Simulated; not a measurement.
Trial structure of Zr2O, not yet relaxed:

Space group Fm-3m (No. 225). a = 5.603 Å, b = 5.603 Å, c = 5.603 Å, α = 90.00°, β = 90.00°, γ = 90.00°
```json
{"atom": "Zr", "site": "8c", "symmetry": "-43m", "x": "0.2500", "y": "0.7500", "z": "0.7500"}
{"atom": "O", "site": "4a", "symmetry": "m-3m", "x": "0.0000", "y": "0.0000", "z": "0.0000"}
```

The calculation used DFT PBE, scalar-relativistic, plane waves, PAW. Plane waves to 420 eV, a k mesh through Γ of 6×6×6 on the computed 3-atom cell and Gaussian smearing (0.10 eV); no spin polarisation.

Formation energies are uncorrected and refer to the elements' standard structures at the same level (O₂ as a molecule).

Question: How far from equilibrium is it?

Answer: The pressure is 12.9 GPa (it wants to expand), the largest force is 0.00 eV/Å (symmetry fixes the atoms), and the energy is −0.71 eV/atom against the elements. The shortest distance is 2.43 Å.

Question: How much does it gain on relaxing, and where does it end?

Answer: Relaxing gains under 0.1 eV/atom (the start's value is from the coarse mesh, so the gain is rough) in 12 ionic steps and ends at −0.76 eV/atom on the finer mesh. The symmetry stays Fm-3m (No. 225). The end has the anti-fluorite type. The volume per atom grows by 9.2 %, from 14.7 to 16.0 Å³. The shortest distance goes from 2.43 Å (Zr–O) to 2.50 Å (Zr–O). Conventional cell: a = 5.771 Å. Zr is surrounded by 4 O at 2.50 Å and 6 Zr at 2.89 Å; O has 8 Zr at 2.50 Å.

The last run used a 14×14×14 mesh for its 3-atom cell and Gaussian smearing of 0.10 eV. The relaxation can't lower the symmetry of the start. Symmetry constrained the relaxation, so the result can be a saddle point. Another cell of Zr2O relaxed alike, in P4/mmm, lies 1.00 eV/atom lower, so this cell isn't the stable form at this level.

Wall times with 3 atoms in the input, where recorded: PBE single point, 0.71 s; PBE cell relaxation (4 runs), 3.7 to 37 s each. They ran on one thread of Intel Xeon Platinum 8488C (Sapphire Rapids). Launch command: `dft run input.yaml --threads 1 --pin off --max-ram 2560MiB --backend cpu --events-out ev --progress --plain --runs-dir out`. Each time covers all that its run computed. The hosts were shared with other jobs. The program was a development build.
